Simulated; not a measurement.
A run. Input:

Input:
```yaml
crystal:
  lattice:
    - [5.7491598112, 0.0, 0.0]
    - [0.0, 7.9447898477, 0.0]
    - [0.0, 0.0, 5.4791880654]
  atoms:
    - { symbol: O, position: [0.4497525361, 0.25, 0.1221443653], spin: 0.0 }
    - { symbol: O, position: [0.0502474639, 0.75, 0.6221443653], spin: 0.0 }
    - { symbol: O, position: [0.9497525361, 0.25, 0.3778556347], spin: 0.0 }
    - { symbol: O, position: [0.5502474639, 0.75, 0.8778556347], spin: 0.0 }
    - { symbol: Sc, position: [0.0, 0.0, 0.5], spin: 0.0 }
    - { symbol: Sc, position: [0.5, 0.0, 0.0], spin: 0.0 }
    - { symbol: Sc, position: [0.5, 0.5, 0.0], spin: 0.0 }
    - { symbol: Sc, position: [0.0, 0.5, 0.5], spin: 0.0 }
    - { symbol: O, position: [0.1954853443, 0.5638756266, 0.1931038838], spin: 0.0 }
    - { symbol: O, position: [0.3045146557, 0.4361243734, 0.6931038838], spin: 0.0 }
    - { symbol: O, position: [0.6954853443, 0.9361243734, 0.3068961162], spin: 0.0 }
    - { symbol: O, position: [0.8045146557, 0.0638756266, 0.8068961162], spin: 0.0 }
    - { symbol: O, position: [0.8045146557, 0.4361243734, 0.8068961162], spin: 0.0 }
    - { symbol: O, position: [0.6954853443, 0.5638756266, 0.3068961162], spin: 0.0 }
    - { symbol: O, position: [0.3045146557, 0.0638756266, 0.6931038838], spin: 0.0 }
    - { symbol: O, position: [0.1954853443, 0.9361243734, 0.1931038838], spin: 0.0 }
    - { symbol: Gd, position: [0.4394020408, 0.75, 0.4819127471], spin: 7.01 }
    - { symbol: Gd, position: [0.0605979592, 0.25, 0.9819127471], spin: 7.01 }
    - { symbol: Gd, position: [0.9394020408, 0.75, 0.0180872529], spin: 7.01 }
    - { symbol: Gd, position: [0.5605979592, 0.25, 0.5180872529], spin: 7.01 }
kpoints:
  mp_grid: { grid: [4, 3, 5] }
hamiltonian:
  xc: r2scan
  pseudopotentials: { kind: paw }
magnetization: { spin_polarized: true }
scf:
  occupations: { method: gaussian, width: 0.02 }
output:
  optics: { e_range: [0.0, 15.0], de: 0.05, sigma: 0.1, bands: { spectra_wanted_up_to: 12 eV } }
```

Output (shortened):

```
output.optics: the spectra are integrated over the Brillouin zone by k·p interpolation around the k-points, where levels, occupations, output.optics.sigma and …
Pseudopotential: O, paw, valence charge 6
Pseudopotential: Sc, paw, valence charge 11
Pseudopotential: Gd, paw, valence charge 18
Functional definition: r2SCAN
Crystal: 20 atoms, lattice volume = 250.267 Å³
Basis set: ecut = 500 eV, 6363 PW (Γ), exchange–correlation on 180×240×160 points (64 copies of the dense FFT grid, shifted against one another)
Bands: 130, of which v1, the nominal top of the filled ones, is band 94 counted from 1 (93 counted from 0)
Symmetry: 8 space group operations
Space group: Pnma (ITA 62), of the structure as read, at distance tolerance 6.3e-5 Å
k-points: 18 of 60
Starting moments: Σ|m| = 28.04 μB on 4 of 20 sites
SCF iter   1: F=—  HF=-52812.784245 eV  |F-HF|=—  |Δ(HF+E_count)|=         —  Δρ=4.54e-2 (↑4.54e-2 ↓3.22e-2)  dr2=8.13e0  dr2_τ=2.98e-1  dr2_m=1.45e0  M=28.000 μB ∫|m|=28.003 μB  β_m=1.00  ethr=3.10e-3  ⟨swp⟩=6.0  Hψ=17395  notcnv=0  defer=121
Mixer restart at iter 1: flushing history
preconditioner: auto → Resta (q_TF=auto, 2.601 Å⁻¹)
spin=Collinear: Resta preconditioning applied to the charge; magnetization (m = ρ↑ − ρ↓) channel mixes plain (no charge-response kernel on spin).
SCF iter   2: F=—  HF=-52813.016886 eV  |F-HF|=—  |Δ(HF+E_count)|=   2.33e-1  Δρ=2.18e-2 (↑2.18e-2 ↓2.00e-2)  dr2=3.44e0  dr2_τ=5.11e-2  dr2_m=4.18e-2  M=28.000 μB ∫|m|=28.008 μB  β_m=1.00  ethr=3.10e-3  ⟨swp⟩=2.7  Hψ=8636  notcnv=0  defer=627  κ⁻¹=1.0e0(r=1)
SCF iter   3: F=—  HF=-52813.777785 eV  |F-HF|=—  |Δ(HF+E_count)|=   7.61e-1  Δρ=1.33e-2 (↑1.32e-2 ↓1.33e-2)  dr2=1.29e0  dr2_τ=2.22e-2  dr2_m=2.91e-3  M=28.000 μB ∫|m|=28.034 μB  β_m=1.00  ethr=1.83e-3  ⟨swp⟩=2.0  Hψ=5705  notcnv=0  defer=632  κ⁻¹=8.8e-2(r=2)…
SCF iter   4: F=—  HF=-52814.905104 eV  |F-HF|=—  |Δ(HF+E_count)|=    1.13e0  Δρ=5.75e-3 (↑5.51e-3 ↓5.75e-3)  dr2=2.15e-1  dr2_τ=3.11e-3  dr2_m=5.48e-4  M=28.000 μB ∫|m|=28.172 μB  β_m=1.00  ethr=6.87e-4  ⟨swp⟩=3.0  Hψ=8698  notcnv=0  defer=633  κ⁻¹=1.4e-2(r=3)
SCF iter   5: F=—  HF=-52815.153785 eV  |F-HF|=—  |Δ(HF+E_count)|=   2.49e-1  Δρ=3.13e-3 (↑2.52e-3 ↓3.13e-3)  dr2=6.71e-2  dr2_τ=8.09e-4  dr2_m=5.76e-4  M=28.000 μB ∫|m|=28.263 μB  β_m=1.00  ethr=1.14e-4  ⟨swp⟩=2.7  Hψ=8941  notcnv=0  defer=623  κ⁻¹=3.6e-3(r=4)
SCF iter   6: F=—  HF=-52815.196088 eV  |F-HF|=—  |Δ(HF+E_count)|=   4.23e-2  Δρ=7.93e-4 (↑6.82e-4 ↓7.93e-4)  dr2=5.70e-3  dr2_τ=9.02e-5  dr2_m=6.14e-5  M=28.000 μB ∫|m|=28.334 μB  β_m=1.00  ethr=3.57e-5  ⟨swp⟩=2.2  Hψ=8602  notcnv=0  defer=623  κ⁻¹=1.1e-4(r=5)
SCF iter   7: F=—  HF=-52815.191019 eV  |F-HF|=—  |Δ(HF+E_count)|=   5.07e-3  Δρ=4.25e-4 (↑3.62e-4 ↓4.25e-4)  dr2=6.65e-4  dr2_τ=2.95e-5  dr2_m=1.30e-5  M=28.000 μB ∫|m|=28.345 μB  β_m=1.00  ethr=3.03e-6  ⟨swp⟩=2.0  Hψ=8609  notcnv=0  defer=623  κ⁻¹=5.6e-5(r=6)
SCF iter   8: F=—  HF=-52815.192983 eV  |F-HF|=—  |Δ(HF+E_count)|=   1.96e-3  Δρ=2.77e-4 (↑2.36e-4 ↓2.77e-4)  dr2=3.70e-4  dr2_τ=1.14e-5  dr2_m=2.94e-6  M=28.000 μB ∫|m|=28.341 μB  β_m=1.00  ethr=3.54e-7  ⟨swp⟩=2.0  Hψ=8285  notcnv=0  defer=623  κ⁻¹=1.1e-5(r=7)
SCF iter  21: F=-52815.194314 eV  HF=-52815.194314 eV  |F-HF|=2.18e-11  |Δ(HF+E_count)|=  2.18e-11  Δρ=8.83e-9 (↑8.20e-9 ↓8.83e-9)  dr2=4.27e-13  dr2_τ=8.29e-15  dr2_m=9.10e-15  M=28.000 μB ∫|m|=28.332 μB  ethr=1.00e-12  ⟨swp⟩=2.0  Hψ=8064  notcnv=0
SCF 1 converged in 21 iterations: F = -52815.194314 eV  dr2 = 4.27e-13
NSCF: frozen V_eff on 18 k-points
Optics k sum: 0 of 18 k-points
Optics k sum: 1 of 18 k-points
Optics k sum: 2 of 18 k-points
Optics k sum: 3 of 18 k-points
Optics k sum: 4 of 18 k-points
Optics k sum: 5 of 18 k-points
Optics k sum: 6 of 18 k-points
Optics k sum: 7 of 18 k-points
Optics k sum: 8 of 18 k-points
Optics k sum: 9 of 18 k-points
Optics k sum: 10 of 18 k-points
Optics k sum: 11 of 18 k-points
Optics k sum: 12 of 18 k-points
Optics k sum: 13 of 18 k-points
Optics k sum: 14 of 18 k-points
Optics k sum: 15 of 18 k-points
Optics k sum: 16 of 18 k-points
Optics k sum: 17 of 18 k-points
Optics k sum: 18 of 18 k-points
Optics k sum: 0 of 18 k-points
Optics k sum: 1 of 18 k-points
Optics k sum: 2 of 18 k-points
Optics k sum: 3 of 18 k-points
Optics k sum: 4 of 18 k-points
Optics k sum: 5 of 18 k-points
Optics k sum: 6 of 18 k-points
Optics k sum: 7 of 18 k-points
Optics k sum: 8 of 18 k-points
Optics k sum: 9 of 18 k-points
Optics k sum: 10 of 18 k-points
Optics k sum: 11 of 18 k-points
Optics k sum: 12 of 18 k-points
Optics k sum: 13 of 18 k-points
Optics k sum: 14 of 18 k-points
Optics k sum: 15 of 18 k-points
Optics k sum: 16 of 18 k-points
Optics k sum: 17 of 18 k-points
Optics k sum: 18 of 18 k-points
output.optics treated this state as an insulator …
output.optics: what the bands over the 182 summed would add to eps1, eps2 and the energy-loss function is held between a lower and an upper bound (11 Lanczos …
Stability not checked (another_mixer)
SCF converged after 21 iterations
Magnetization: 28.0000 μB (108.0000 up, 80.0000 down)
Absolute magnetization: 28.3343 μB (∫|ρ↑−ρ↓|, with the PAW one-centre terms)
Spin contamination: 0.0456 ħ² per cell (⟨S²⟩ above its minimum at these occupations)
Per-site moments (μB) at R_I (Å): [(-0.010731369002917782, 0.8727402972837012), (-0.010731369002916859, 0.8727402972837011), (-0.010731369002917565, 0.8727402972837012), (-0.010731369002916248, 0.8727402972837011), (0.001283428128489238, 0.8601603916388125), …
Free energy (F): -52815.194314 eV
Harris-Foulkes:  -52815.194314 eV  (|F-HF|=2.18e-11)
Internal energy: -52815.194314 eV  (E = F + TS)
E sigma→0 (E₀):  -52815.194314 eV
Fermi energy:    12.610444 eV
--- Per-component energies (eV) ---
  E_band       = -452.497865
  E_kinetic    = 4797.456644
  E_local      = -13449.949766  (includes V_loc(G=0)·N_el)
  E_nonlocal   = 2018.529626
  E_hartree    = 5151.226089
  E_xc         = -2208.625773
  E_vxc        = -3000.216539  (∫ρ·V_xc dr)
  E_paw        = -31643.843606  (= ΣΔE_a)
  E_vpaw       = -1301.469879  (= ΣTr[D̂ρ^β])
  E_aug_tail   = 0.012335  (compensation charges beyond the density's cutoff)
  E_vtau       = 180.687542  (kinetic-family band-sum trace: ∫τ·v_τ [+ j·A + Jᵃ·Aᵃ] dr)
  E_ewald      = -17480.019907
  E_core_change = 0.020042  (= ΣΔE_core)
  E_smearing   =  0.000000  (= −TS)
  E_closure    =  0.000000  (closes the sum)
  Σ components = -52815.194314   (vs F -52815.194314, Δ=0.00e0)
  [band-id]    e_kinetic+e_local+e_nonlocal+2·e_hartree+e_vxc+e_vpaw+e_augmentation_tail+e_vtau = -452.497859   (vs E_band -452.497865, Δ=6.55e-6)
--- Band table (eV; the first three rows and the last of 36) ---
  k-point 0 ↑: bands = ["-38.2339", "-38.2302", "-38.2267", "-38.2234", "-33.4403", "-33.4357", "-33.4229", "-33.4178", "-16.1501", "-16.1254", "-16.1057", "-16.0984", "-16.0957", "-16.0482", "-15.9573", "-15.9459", "-15.9408", "-15.9242", "-15.9149", …
  k-point 1 ↑: bands = ["-38.2332", "-38.2295", "-38.2273", "-38.2241", "-33.4389", "-33.4343", "-33.4243", "-33.4194", "-16.1409", "-16.1174", "-16.0933", "-16.0887", "-16.0842", "-16.0439", "-15.9641", "-15.9604", "-15.9572", "-15.9401", "-15.9169", …
  k-point 2 ↑: bands = ["-38.2313", "-38.2291", "-38.2278", "-38.2258", "-33.4352", "-33.4322", "-33.4264", "-33.4232", "-16.1250", "-16.1166", "-16.0603", "-16.0511", "-16.0509", "-16.0230", "-15.9992", "-15.9961", "-15.9907", "-15.9798", "-15.9191", …
  k-point 17 ↓: bands = ["-38.2272", "-38.2272", "-38.2256", "-38.2256", "-29.8022", "-29.8022", "-29.7977", "-29.7977", "-16.1156", "-16.1156", "-16.1087", "-16.1087", "-16.0451", "-16.0451", "-15.9754", "-15.9754", "-15.9268", "-15.9268", "-15.9184", …
```

Cost: about 40 core-minutes (a rough figure) on shared cores.

The cell was relaxed with r²SCAN under the symmetry of its start. Spin order of the final state: ferromagnetic, chosen from 3 collinear starts compared on coarse meshes (ties went to the first, and starts can fall back to one state), not a proven ground state. The 4f shell is in the valence, and the state reached may lie above the lowest one. Other orbital occupations within this spin state were not tried. No Hubbard U is applied. Spin–orbit coupling is left out wherever it is not named.

Potentials: the later of the program's two PAW sets.

The program is a plane-wave DFT code.
